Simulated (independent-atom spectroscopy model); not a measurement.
# X-ray reflectivity of MoSe₂ / Ga₂O₃ / Ir / GaAs

Model calculation of the specular X-ray reflectivity by Parratt recursion with Névot-Croce roughness and Henke factors; no beam divergence or background; θ is the grazing angle of incidence, not 2θ. Photon energy 17479.3 eV; layers from the top.

| layer | density (g/cm³) | thickness (nm) | roughness of its top (nm) |
| --- | --- | --- | --- |
| MoSe₂ | 6.45 | 1.88 | 0.61 |
| Ga₂O₃ | 5.59 | 24 | 0.63 |
| Ir | 21.51 | 2.33 | 0.78 |
| GaAs | 5.32 | substrate | 0.48 |

| θ (°) | log₁₀ R |
| --- | --- |
| 0.07 | -0.02 |
| 0.09 | -0.03 |
| 0.11 | -0.04 |
| 0.13 | -0.06 |
| 0.15 | -0.14 |
| 0.17 | -0.92 |
| 0.19 | -0.47 |
| 0.21 | -1.10 |
| 0.23 | -0.63 |
| 0.25 | -0.97 |
| 0.27 | -1.17 |
| 0.29 | -0.94 |
| 0.31 | -1.22 |
| 0.33 | -1.51 |
| 0.35 | -1.27 |
| 0.37 | -1.41 |
| 0.39 | -1.81 |
| 0.41 | -1.67 |
| 0.43 | -1.64 |
| 0.45 | -1.99 |
| 0.47 | -2.15 |
| 0.49 | -1.98 |
| 0.51 | -2.14 |
| 0.53 | -2.56 |
| 0.55 | -2.44 |
| 0.57 | -2.40 |
| 0.59 | -2.75 |
| 0.61 | -3.02 |
| 0.63 | -2.80 |
| 0.65 | -2.94 |
| 0.67 | -3.46 |
| 0.69 | -3.38 |
| 0.71 | -3.26 |
| 0.73 | -3.64 |
| 0.75 | -4.06 |
| 0.77 | -3.71 |
| 0.79 | -3.83 |
| 0.81 | -4.48 |
| 0.83 | -4.24 |
| 0.85 | -4.08 |

The reflectivity stays below one half from 0.17° on. Away from its ends the grid shows 11 minima deeper than 0.02 in log₁₀ R, and log₁₀ R is -4.1 at 0.85°. Above the critical angle this step would barely resolve the fastest fringes.
